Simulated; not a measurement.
SiC:
Space group P6₃mc (No. 186); a = 3.078 Å, b = 3.078 Å, c = 10.076 Å, α = 90.00°, β = 90.00°, γ = 120.00°

```csv
atom,site,symmetry,x,y,z
Si,2b,3m.,0.3333,0.6667,0.4378
Si,2a,3m.,0.0000,0.0000,0.1879
C,2b,3m.,0.3333,0.6667,0.2498
C,2a,3m.,0.0000,0.0000,0.0004
```

Relaxed at zero pressure with DFT-PBEsol with PAW potentials.

Problem. The volume is lowered by 9 % and shape and atoms relax at that volume. What pressure results, and how do the axes share the change?

Solution. 25.2 GPa; a -3.1 %, b -3.1 %, c -3.1 %; the energy rises by 68 meV/atom.

Problem. The gap sampled on the k-mesh is 2.12 eV before. And after?

Solution. 2.13 eV.

Problem. Give the new structure.

Solution. 
Space group P6₃mc (No. 186); a = b = 2.983 Å, c = 9.761 Å, α = β = 90.00°, γ = 120.00°

| atom | site | symmetry | x | y | z |
|---|---|---|---|---|---|
| Si | 2b | 3m. | 0.3333 | 0.6667 | 0.4378 |
| Si | 2a | 3m. | 0.0000 | 0.0000 | 0.1880 |
| C | 2b | 3m. | 0.3333 | 0.6667 | 0.2498 |
| C | 2a | 3m. | 0.0000 | 0.0000 | 0.0004 |

The phase is kept; no other phase was compared at this pressure.

Space group P6_3mc (4H polytype). The cell was relaxed with PBEsol under the symmetry of its start.

Potentials: the earlier of the program's two PAW sets. The files were generated under PBE; for other functionals the program regenerates the frozen cores, and for LDA and PBEsol the local potential too.
